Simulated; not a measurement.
NiMo₂B₂ (space group Immm)

```xyz
5
Lattice="-1.5836 2.2613 3.5232 1.5836 -2.2613 3.5232 1.5836 2.2613 -3.5232" Properties=species:S:1:pos:R:3 pbc="T T T"
Ni     0.0000     0.0000     0.0000
B      0.0000     0.9201     3.5232
B      1.5836     1.3412     0.0000
Mo     0.0000     2.2613     1.4070
Mo     1.5836     0.0000     2.1162
```

Equation-of-state scan: isotropic scaling of the cell above, V₀ being its volume. The atoms relax within the cell's symmetry.

Method: PBEsol (plane waves to 420 eV, PAW, scalar-relativistic). k mesh 13×13×13 (Γ-centred), Fermi-Dirac smearing 0.05 eV. Energies are smeared free energies. NiMo2B2 is run without spin polarisation. NiMo2B2 was relaxed with its symmetry unable to fall. The zero of ΔE is the relaxed starting cell.

Q: Estimate the ΔE (eV/atom) for V/V₀ = 0.840, 0.904, 0.936, 1.032, 1.160.

A: 
```json
[
 {"V/V₀": "0.840", "ΔE (eV/atom)": "0.351"},
 {"V/V₀": "0.904", "ΔE (eV/atom)": "0.111"},
 {"V/V₀": "0.936", "ΔE (eV/atom)": "0.046"},
 {"V/V₀": "1.032", "ΔE (eV/atom)": "0.010"},
 {"V/V₀": "1.160", "ΔE (eV/atom)": "0.196"}
]
```

(Under strain, the slope of the energy per volume gives the stress and its curvature an elastic modulus.)
